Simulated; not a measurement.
The cell whose phonons are given is a generated cell of Al2Au: the first start was made by placing the elements on the sites of a structure type, and the end was not matched to a known phase here, so it may be hypothetical.

Phonons of a relaxed structure of Al$_{2}$Au by density-functional perturbation theory (low response-accuracy setting, no LO–TO term) at Γ and zone-boundary points with q components 0 or ½ of the primitive reciprocal vectors. Computed with PBEsol (plane waves to 420 eV, PAW, scalar-relativistic). Γ-centred k-mesh 12×12×8, Fermi–Dirac smearing 0.05 eV. The values are rounded to 5 cm⁻¹; in metals and narrow-gap cells they move by 10 % and more with mesh and smearing.

```yaml
crystal:
  lattice:
    - [3.83052, 0.00000, 0.00000]
    - [0.00000, 3.83052, 0.00000]
    - [0.00000, 0.00000, 6.89543]
  atoms:
    - { symbol: Al, position: [0.00000, 0.50000, 0.87053] }
    - { symbol: Al, position: [0.50000, 0.00000, 0.12947] }
    - { symbol: Al, position: [0.50000, 0.50000, 0.50000] }
    - { symbol: Al, position: [0.00000, 0.00000, 0.50000] }
    - { symbol: Au, position: [0.00000, 0.50000, 0.24073] }
    - { symbol: Au, position: [0.50000, 0.00000, 0.75927] }
```

Space group P4/nmm (No. 129).

```csv
q,wavenumbers (cm⁻¹; i marks imaginary)
Γ,"0 (×3), 70 (×2), 110, 135 (×2), 155 (×2), 190 (×2), 205, 245, 270, 280, 360 (×2)"
"X (½, 0, 0)","65 (×2), 70 (×2), 90 (×2), 130 (×2), 165 (×2), 235 (×2), 280 (×2), 290 (×2), 310 (×2)"
"M (½, ½, 0)","50 (×2), 90 (×2), 95 (×2), 135 (×2), 165 (×2), 180 (×2), 240 (×2), 270 (×2), 405 (×2)"
"Z (0, 0, ½)","50 (×2), 60 (×2), 85, 95, 130 (×2), 155 (×2), 195 (×2), 205, 245, 255, 285, 360 (×2)"
```

No instability shows at these points (nothing beyond 15i cm⁻¹, the threshold used here). Other wavevectors were not sampled, so this does not prove stability.

No spin polarisation in the result.
